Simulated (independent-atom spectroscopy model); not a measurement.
**Neutron scattering length density of CsYZnTe₃**

Material: CsYZnTe₃, density 5.229 g/cm³ (from a cell in the Crystallography Open Database). Calculated from tabulated bound coherent scattering lengths (real part) and cross sections, with absorption scaled as 1/v; nuclear scattering only.

Wavelength 0.5 Å.

```
Scattering length density                                : 1.69 × 10⁻⁶ Å⁻²
Critical q                                               : 0.00921 Å⁻¹
Absorption coefficient                                   : 0.0595 cm⁻¹
Incoherent coefficient                                   : 0.00332 cm⁻¹
N × coherent cross section (no crystal structure)        : 0.132 cm⁻¹
1/e length, absorption and incoherent                    : 159 mm
X-ray scattering length density at Cu Kα (rₑNΣf₁, Henke) : 36.7 × 10⁻⁶ Å⁻²
```
